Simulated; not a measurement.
# Does this entry for BH3NF3 lie near equilibrium?

The cell is an entry of the Crystallography Open Database (COD), atoms as given.

Space group Pbca (No. 61); a = 8.0048, b = 9.2431, c = 8.0726 Å.

```csv
site,Wyckoff,site symmetry,x,y,z
B,8c,1,0.8943,0.1702,0.6605
H9,8c,1,0.7880,0.0030,0.5300
H17,8c,1,0.7520,0.1370,0.4480
H25,8c,1,0.6590,0.0910,0.5910
N,8c,1,0.7607,0.0929,0.5471
F41,8c,1,0.0455,0.1711,0.5759
F49,8c,1,0.9101,0.0917,0.8065
F57,8c,1,0.8397,0.3093,0.6932
```

One atom of each set is listed.

Level of theory: DFT, PBE, plane waves and PAW, scalar-relativistic, 420 eV cutoff, Γ-centred 3×3×3 k-points, Fermi–Dirac smearing 0.02 eV.

(1) Do the atoms and the cell lie near the calculated equilibrium?

Answers

(1) No. The largest force is 11 eV/Å, on atom 9 (H: 1 N at 0.87 Å; also 1 F at 2.26 Å), and the pressure is 20.1 GPa. Bonds to hydrogen as short as 0.87 Å are the usual result of locating hydrogen with X-rays, and they can account for much of this: hydrogen has to be relaxed before the gradients can be taken for those of the compound.

The run behind this (64 atoms in its input) took 2.2 min (wall time) on one thread of Arm Neoverse V1. The command was `dft run input.yaml --threads 1 --pin off --max-ram 3072MiB --backend cpu --events-out ev --progress --plain --runs-dir out`. The host was shared, and the program was a development build.
